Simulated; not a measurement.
SiGe:
```xyz
4
Lattice="1.9605 1.1319 6.3918 -1.9605 1.1319 6.3918 0.0000 -2.2637 6.3918" Properties=species:S:1:pos:R:3 pbc="T T T"
Si     0.0000     0.0000    18.0028
Si     0.0000     0.0000     1.1725
Ge     0.0000     0.0000     8.3590
Ge     0.0000     0.0000    10.8162
```

Relaxed with PBEsol. Special points in fractions of this cell's reciprocal vectors: Γ (0.000, 0.000, 0.000); T (0.500, 0.500, 0.500); H2 (0.812, 0.188, 0.500); H0 (0.500, -0.188, 0.188); L (0.500, 0.000, 0.000); S0 (0.344, -0.344, 0.000); S2 (0.656, 0.000, 0.344); F (0.500, 0.000, 0.500).

Question: List the band energies nearest the valence-band maximum at these points for PBEsol in a plane-wave PAW code.

Answer: In eV from the valence-band maximum; about four levels below and three above (degenerate sets whole), none deeper than 8.9 eV; points with the same levels are listed once.

```csv
k,below,above
Γ,-1.31 -1.31 -0.05 0.00 0.00,0.88 1.64 2.51 2.51
T,-0.83 -0.83 -0.83 -0.83,1.29 1.35 3.45 3.45
H2,-4.24 -4.23 -2.51 -2.35,1.46 2.07 5.08
L,-3.69 -3.63 -2.37 -2.28,1.39 1.45 4.38
S0,-4.49 -4.04 -2.70 -2.29,1.31 3.25 3.37
F,-2.99 -2.98 -1.31 -1.29,0.33 0.67 1.21
```

Space group R-3m. The start of the workflow was typed in or built on a structure type; neither database checked (COD, Materials Project) lists it. Its standing as an ambient phase is unchecked. Symmetry was held in the PBEsol relaxation; of distortions, only those at the zone centre were tested. Spin–orbit coupling is left out wherever it is not named.

Potentials: the earlier of the program's two PAW sets. The files were generated under PBE; for other functionals the program regenerates the frozen cores, and for LDA and PBEsol the local potential too.
